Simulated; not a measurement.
Zn4Te3S:
Space group P-4m2 (No. 115); a = 4.2111 Å, b = 4.2111 Å, c = 11.7934 Å, α = 90.00°, β = 90.00°, γ = 90.00°

| atom | site | symmetry | x | y | z |
|---|---|---|---|---|---|
| Zn | 2g | 2mm. | 0.0000 | 0.5000 | 0.3983 |
| S | 1c | -4m2 | 0.5000 | 0.5000 | 0.5000 |
| Te | 2e | 2mm. | 0.0000 | 0.0000 | 0.2657 |
| Zn | 2g | 2mm. | 0.5000 | 0.0000 | 0.1332 |
| Te | 1b | -4m2 | 0.5000 | 0.5000 | 0.0000 |

Relaxed at zero pressure with DFT-r²SCAN with PAW potentials.

Question: The volume is lowered by 3 % and shape and atoms relax at that volume. What pressure results, and how do the axes share the change?

Answer: 1.8 GPa; a -1.0 %, b -1.0 %, c -1.1 %; the energy rises by 4 meV/atom.

Question: The gap sampled on the k-mesh is 1.59 eV before. And after?

Answer: 1.68 eV.

Question: Give the new structure.

Answer: 
Space group P-4m2 (No. 115); a = 4.170 Å, b = 4.170 Å, c = 11.666 Å, α = 90.00°, β = 90.00°, γ = 90.00°

```csv
atom,site,symmetry,x,y,z
Zn,2g,2mm.,0.0000,0.5000,0.3987
S,1c,-4m2,0.5000,0.5000,0.5000
Te,2e,2mm.,0.0000,0.0000,0.2659
Zn,2g,2mm.,0.5000,0.0000,0.1332
Te,1b,-4m2,0.5000,0.5000,0.0000
```

The phase is kept; no other phase was compared at this pressure.

The start of the workflow was typed in or built on a structure type; neither database checked (COD, Materials Project) lists it. Its standing as an ambient phase is unchecked. Symmetry was held in the r²SCAN relaxation; whether a distortion lowers the energy is not shown. Scalar-relativistic: spin–orbit coupling is off unless named, which matters more the heavier the elements.

Potentials: the earlier of the program's two PAW sets. The files were generated under PBE; for other functionals the program regenerates the frozen cores, and for LDA and PBEsol the local potential too.
